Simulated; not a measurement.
The relaxed structure here is a generated cell of AlNi: the first start was made by placing the elements on the sites of a structure type, and the end was not matched to a known phase here, so it may be hypothetical. Known forms of AlNi include space group No. 221.

A relaxed structure of AlNi. Space group P4₂/mnm (No. 136). These are PBEsol (plane waves to 420 eV, PAW, scalar-relativistic) values and carry that method's errors.

```xyz
8
Lattice="7.3748 0.0000 0.0000 0.0000 7.3748 0.0000 0.0000 0.0000 2.5353" Properties=species:S:1:pos:R:3 pbc="T T T"
Ni     6.5316     0.8432     1.2676
Ni     2.8442     2.8442     0.0000
Ni     4.5306     4.5306     0.0000
Ni     0.8432     6.5316     1.2676
Al     5.9216     5.9216     1.2676
Al     2.2342     5.1406     0.0000
Al     5.1406     2.2342     0.0000
Al     1.4532     1.4532     1.2676
```

```yaml
volume_per_atom: 17.24 Å³
band_gap: zero (metallic)
Density of states at the Fermi level: about 0.56 states/eV/atom (0.05 eV Fermi–Dirac broadening, 7×7×18 k-mesh)
magnetic_moment: zero (the starting moments vanished)
shortest_distances: Al–Ni 2.34 Å; Ni–Ni 2.38 Å; Al–Al 2.54 Å
k-mesh: 7×7×18
```

Band energies at high-symmetry points (eV from the Fermi level; labels of this space group; no spin-orbit coupling), from −5 eV up to 2.9 eV:

| point | energies |
|---|---|
| Γ | -3.74 -3.74 -3.13 -2.87 -2.80 -2.72 -2.72 -2.56 -2.22 -2.22 -1.67 -1.55 -1.46 -1.28 -1.27 -1.10 -1.10 -0.90 -0.84 -0.84 -0.75 -0.75 -0.73 -0.72 2.19 |
| X | -4.80 -4.80 -3.20 -3.20 -2.81 -2.81 -2.65 -2.65 -2.37 -2.37 -2.00 -2.00 -1.52 -1.52 -1.27 -1.27 -0.89 -0.89 -0.84 -0.84 -0.75 -0.75 -0.73 -0.73 0.46 0.46 2.70 2.70 |
| M | -3.86 -3.86 -3.65 -3.65 -2.77 -2.77 -2.60 -2.60 -2.21 -2.21 -1.88 -1.88 -1.57 -1.57 -1.27 -1.27 -0.84 -0.84 -0.75 -0.75 -0.74 -0.74 -0.73 -0.73 -0.10 -0.10 1.77 1.77 |
| Z | -4.07 -4.07 -3.61 -3.61 -3.33 -3.33 -3.07 -3.07 -2.34 -2.34 -2.18 -2.18 -2.14 -2.14 -1.69 -1.69 -1.67 -1.67 -1.54 -1.54 -1.18 -1.18 0.77 0.77 0.88 0.88 0.96 0.96 1.72 1.72 2.53 2.53 |
| R | -4.03 -4.03 -3.65 -3.65 -3.10 -3.10 -3.03 -3.03 -2.60 -2.60 -2.46 -2.46 -2.12 -2.12 -1.98 -1.98 -1.55 -1.55 -1.19 -1.19 -0.90 -0.90 0.11 0.11 0.98 0.98 1.00 1.00 2.06 2.06 2.15 2.15 |
| A | -4.07 -4.07 -3.41 -3.41 -3.18 -3.18 -3.07 -3.07 -2.76 -2.76 -2.38 -2.38 -2.11 -2.11 -1.71 -1.71 -1.60 -1.60 -1.50 -1.50 -1.18 -1.18 0.38 0.38 0.75 0.75 0.98 0.98 1.95 1.95 |

No spin polarisation in the result: the starting moments vanished. A magnetic state may lie lower.

The run could not lower the symmetry of its start; a shaken copy of this end point relaxes with PBEsol to P2/m (No. 10), 0.50 eV/atom lower.
